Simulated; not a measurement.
A run. Input:

Input:
```yaml
crystal:
  lattice:
    - [0.6798219343, 0.561646297, -8.1977555196]
    - [1.9277382641, -6.7039269823, 0.0]
    - [-4.9108238029, 0.0, 0.0]
  atoms:
    - { symbol: Mg, position: [0.0, 0.5, 0.0] }
    - { symbol: Mg, position: [0.5, 0.0, 0.5] }
    - { symbol: S, position: [0.2331446014, 0.3558476992, 0.4953772685] }
    - { symbol: S, position: [0.7668553986, 0.6441523008, 0.5046227315] }
    - { symbol: S, position: [0.3115183627, 0.7495118321, 0.8687044056] }
    - { symbol: S, position: [0.6884816373, 0.2504881679, 0.1312955944] }
    - { symbol: O, position: [0.1845323307, 0.4412817844, 0.2673678598] }
    - { symbol: O, position: [0.8154676693, 0.5587182156, 0.7326321402] }
    - { symbol: O, position: [0.1022566562, 0.3203062384, 0.6579416272] }
    - { symbol: O, position: [0.8977433438, 0.6796937616, 0.3420583728] }
    - { symbol: O, position: [0.3341562765, 0.1905986131, 0.4103345459] }
    - { symbol: O, position: [0.6658437235, 0.8094013869, 0.5896654541] }
    - { symbol: O, position: [0.3621100245, 0.5229025013, 0.7164520991] }
    - { symbol: O, position: [0.6378899755, 0.4770974987, 0.2835479009] }
    - { symbol: O, position: [0.4374548384, 0.8092521118, 0.102953047] }
    - { symbol: O, position: [0.5625451616, 0.1907478882, 0.897046953] }
    - { symbol: O, position: [0.3206920386, 0.8583672488, 0.6589653496] }
    - { symbol: O, position: [0.6793079614, 0.1416327512, 0.3410346504] }
    - { symbol: O, position: [0.1476048664, 0.7288781163, 0.9467632882] }
    - { symbol: O, position: [0.8523951336, 0.2711218837, 0.0532367118] }
kpoints:
  mp_grid: { grid: [4, 4, 6] }
hamiltonian:
  xc: r2scan
  pseudopotentials: { kind: paw }
scf:
  occupations: { method: gaussian, width: 0.01 }
relax:
  f_tol: 0.01
  max_steps: 60
  cell: { stress_tol: 0.015 }
output: { eigenvalues: true }
```

Output (shortened):

```
Pseudopotential: Mg, paw, valence charge 10
Pseudopotential: S, paw, valence charge 6
Pseudopotential: O, paw, valence charge 6
Functional definition: r2SCAN
Crystal: 20 atoms, lattice volume = 269.885 Å³
Basis set: ecut = 500 eV, 6823 PW (Γ), exchange–correlation on 256×216×144 points (64 copies of the dense FFT grid, shifted against one another)
Bands: 84, of which v1, the nominal top of the filled ones, is band 64 counted from 1 (63 counted from 0)
Symmetry: 2 space group operations
Space group: P-1 (ITA 2), of the structure as read, at distance tolerance 6.5e-5 Å
k-points: 52 of 96
SCF 1 converged in 8 iterations: F = -15435.691166 eV  dr2 = 1.45e-8
relax step   1: F+E_penalty+E_count = -15435.69116592 eV  Δ(F+E_penalty+E_count) = +0.000e0 eV  max|allowed force component| = 1.409e-2 eV/Å  Δτ_max = 0.0000 Å  P = +0.014 GPa  Ω = 269.885 Å³  (8 SCF iters, dr2 threshold 1.00e-7 eV, accepted)
Crystal: 20 atoms, lattice volume = 269.893 Å³
SCF 2 converged in 5 iterations: F = -15435.691199 eV  dr2 = 9.86e-9
relax step   2: F+E_penalty+E_count = -15435.69119920 eV  Δ(F+E_penalty+E_count) = -3.328e-5 eV  max|allowed force component| = 9.925e-3 eV/Å  Δτ_max = 0.0012 Å  P = +0.007 GPa  Ω = 269.893 Å³  energy of the carried Pulay correction = -3.830e-6 eV  (5 SCF …
Crystal: 20 atoms, lattice volume = 269.933 Å³
Basis set: ecut = 500 eV, 6827 PW (Γ), exchange–correlation on 256×216×144 points (64 copies of the dense FFT grid, shifted against one another)
SCF 3 converged in 8 iterations: F = -15435.691281 eV  dr2 = 5.45e-10
relax step   3: F+E_penalty+E_count = -15435.69128094 eV  Δ(F+E_penalty+E_count) = -8.175e-5 eV  max|allowed force component| = 7.817e-3 eV/Å  Δτ_max = 0.0071 Å  P = -0.005 GPa  Ω = 269.933 Å³  energy of the carried Pulay correction = -2.218e-5 eV  (8 SCF …
Crystal: 20 atoms, lattice volume = 269.933 Å³
SCF 4 converged in 6 iterations: F = -15435.691312 eV  dr2 = 2.76e-12
relax step   4: F+E_penalty+E_count = -15435.69131215 eV  Δ(F+E_penalty+E_count) = -3.120e-5 eV  max|allowed force component| = 7.831e-3 eV/Å  Δτ_max = 0.0000 Å  P = -0.006 GPa  Ω = 269.933 Å³  stress off target by 8.84e-3 GPa  SCF on the basis re-selected at …
SCF converged after 6 iterations
Stability not checked: this state was not tested for a lower state beside it, because too few of the mixer's solves of this state at the end of the SCF gave a …
Free energy (F): -15435.691312 eV
Harris-Foulkes:  -15435.691312 eV  (|F-HF|=1.09e-11)
Internal energy: -15435.691312 eV  (E = F + TS)
E sigma→0 (E₀):  -15435.691312 eV
Fermi energy:    4.656705 eV
--- Per-component energies (eV) ---
  E_band       = -1522.516833
  E_kinetic    = 3117.379469
  E_local      = -12325.545669  (includes V_loc(G=0)·N_el)
  E_nonlocal   = 960.078280
  E_hartree    = 4596.407508
  E_xc         = -1451.999927
  E_vxc        = -1954.484568  (∫ρ·V_xc dr)
  E_paw        = -5281.371645  (= ΣΔE_a)
  E_vpaw       = -640.016259  (= ΣTr[D̂ρ^β])
  E_aug_tail   = 0.014426  (compensation charges beyond the density's cutoff)
  E_vtau       = 127.242450  (kinetic-family band-sum trace: ∫τ·v_τ [+ j·A + Jᵃ·Aᵃ] dr)
  E_ewald      = -5049.715098
  E_core_change = -0.938656  (= ΣΔE_core)
  E_smearing   =  0.000000  (= −TS)
  E_closure    =  0.000000  (closes the sum)
  Σ components = -15435.691312   (vs F -15435.691312, Δ=0.00e0)
--- Forces (eV/Å), atoms counted from 1 ---
  atom   1  Mg     0.00000000     0.00000000     0.00000000
  atom   2  Mg     0.00000000     0.00000000     0.00000000
  atom   3  S     -0.00026809     0.00139552     0.00783064
  atom   4  S      0.00026809    -0.00139552    -0.00783064
  atom   5  S     -0.00340316     0.00396166     0.00302337
  atom   6  S      0.00340316    -0.00396166    -0.00302337
  atom   7  O      0.00017823     0.00043483    -0.00015455
  atom   8  O     -0.00017823    -0.00043483     0.00015455
  atom   9  O      0.00140356    -0.00040500    -0.00292236
  atom  10  O     -0.00140356     0.00040500     0.00292236
  atom  11  O     -0.00191039    -0.00482312    -0.00461450
  atom  12  O      0.00191039     0.00482312     0.00461450
  atom  13  O     -0.00030215     0.00455825    -0.00389646
  atom  14  O      0.00030215    -0.00455825     0.00389646
  atom  15  O      0.00062222    -0.00278370     0.00191277
  atom  16  O     -0.00062222     0.00278370    -0.00191277
  atom  17  O      0.00018875    -0.00231591     0.00170747
  atom  18  O     -0.00018875     0.00231591    -0.00170747
  atom  19  O      0.00210922    -0.00170981    -0.00267154
  atom  20  O     -0.00210922     0.00170981     0.00267154
  max |Σ_I F_I| component: 0.00e0 eV/Å
--- Stress (GPa, compression-positive) ---
       -0.004264      -0.000643      -0.003237
       -0.000641      -0.005781       0.000868
       -0.003237       0.000871      -0.006487
  P = ⅓ Tr σ = -0.0055 GPa (-0.055 kbar)
--- Band table (eV; the first three rows and the last of 52) ---
  k-point 0: bands = ["-73.6491", "-73.6339", "-38.7689", "-38.7631", "-38.7526", "-38.7505", "-38.7465", "-38.7374", "-23.1530", "-23.0694", "-22.1696", "-22.1490", "-18.9644", "-18.8980", "-18.8083", "-18.6322", "-18.5782", "-18.5450", "-18.5120", …
  k-point 1: bands = ["-73.6491", "-73.6339", "-38.7689", "-38.7631", "-38.7526", "-38.7505", "-38.7465", "-38.7374", "-23.1374", "-23.0645", "-22.1744", "-22.1490", "-18.9555", "-18.8989", "-18.7948", "-18.6323", "-18.5907", "-18.5691", "-18.5259", …
  k-point 2: bands = ["-73.6491", "-73.6339", "-38.7689", "-38.7631", "-38.7526", "-38.7506", "-38.7465", "-38.7374", "-23.1027", "-23.0569", "-22.1822", "-22.1518", "-18.9341", "-18.8966", "-18.7627", "-18.6456", "-18.6288", "-18.6029", "-18.5546", …
  k-point 51: bands = ["-73.6491", "-73.6339", "-38.7689", "-38.7631", "-38.7526", "-38.7506", "-38.7465", "-38.7374", "-23.0783", "-23.0691", "-22.1624", "-22.1587", "-18.9170", "-18.9065", "-18.7528", "-18.7420", "-18.6270", "-18.6072", "-18.5521", …
--- Relaxed structure (3 steps of the walk, 3 accepted, 1 SCFs on fresh bases) ---
  F+E_penalty+E_count = -15435.69131215 eV   max|allowed force component| = 7.831e-3 eV/Å   (the final SCF, on the basis selected at the relaxed cell)
  cell:  # Å, volume = 269.9327 Å³
    - [0.6768063997341507, 0.5607833293478963, -8.192757314792662]
    - [1.9263259899624428, -6.708126293945107, -0.00040141884226695915]
    - [-4.911079714243621, -0.001108120592581537, -0.0019035826159016934]
  atoms:
    - { symbol: Mg, position: [0.0, 0.5, -5.28463855791958e-18] }
    - { symbol: Mg, position: [0.5000000000000001, 0.0, 0.4999999999999999] }
    - { symbol: S, position: [0.23353278882105166, 0.35657864531310624, 0.49563513410090726] }
    - { symbol: S, position: [0.7664672111789486, 0.6434213546868938, 0.5043648658990927] }
    - { symbol: S, position: [0.31128217808458314, 0.7501137573941875, 0.8686708229241205] }
    - { symbol: S, position: [0.6887178219154171, 0.2498862426058127, 0.13132917707587932] }
    - { symbol: O, position: [0.18488655109530863, 0.44193251715809884, 0.2675731453494529] }
    - { symbol: O, position: [0.8151134489046916, 0.5580674828419012, 0.732426854650547] }
    - { symbol: O, position: [0.10249814031057017, 0.32078848996384973, 0.6581162921268563] }
    - { symbol: O, position: [0.89750185968943, 0.6792115100361502, 0.34188370787314365] }
    - { symbol: O, position: [0.33481269677688574, 0.19160333545668637, 0.41075649721798535] }
    - { symbol: O, position: [0.6651873032231145, 0.8083966645433137, 0.5892435027820145] }
    - { symbol: O, position: [0.3621783230036644, 0.5237777759932346, 0.7167312581582559] }
    - { symbol: O, position: [0.6378216769963359, 0.4762222240067656, 0.28326874184174405] }
    - { symbol: O, position: [0.43724528340276303, 0.8100215976146583, 0.10272864879997935] }
    - { symbol: O, position: [0.5627547165972373, 0.18997840238534186, 0.8972713512000207] }
    - { symbol: O, position: [0.3202747734767599, 0.8588745455897349, 0.65876149164215] }
    - { symbol: O, position: [0.6797252265232403, 0.14112545441026536, 0.34123850835784997] }
    - { symbol: O, position: [0.14724858290610476, 0.729188806887752, 0.9467551770725668] }
    - { symbol: O, position: [0.8527514170938952, 0.2708111931122482, 0.053244822927433016] }
```

Cost: around 16 core-minutes (rough) on shared cores.

The first step of the workflow began from a Materials Project structure, measured or hypothetical; the Crystallography Open Database copy checked does not list it. Its standing as an ambient phase is unchecked. The cell was relaxed with r²SCAN under the symmetry of its start; whether a distortion lowers the energy is not shown.

Potentials: the later of the program's two PAW sets.

The program is a plane-wave DFT code.
